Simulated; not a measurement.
In plane-wave PAW PBE, HfGe2 in the orthorhombic phase (Cmcm; Hf on 4c, Ge on 4c, Ge on 4c) relaxes to a = 3.834 Å, b = 14.969 Å, c = 3.794 Å. Its formation energy from the elements is -0.47 eV/atom, with no fitted shifts.

Electronic character: metallic (no gap).

An equation-of-state fit gives a bulk modulus of 110 GPa.

The workflow started from an entry of the Crystallography Open Database (COD). Whether it is the stable phase at ambient conditions was not checked. Symmetry was held in the PBE relaxation; its stability against distortions is not shown here. No spin polarisation was allowed. The references are the lowest solids computed at this level, not always the standard phases. Scalar-relativistic: spin–orbit coupling is off unless named, which matters more the heavier the elements.

Potentials: the later of the program's two PAW sets.
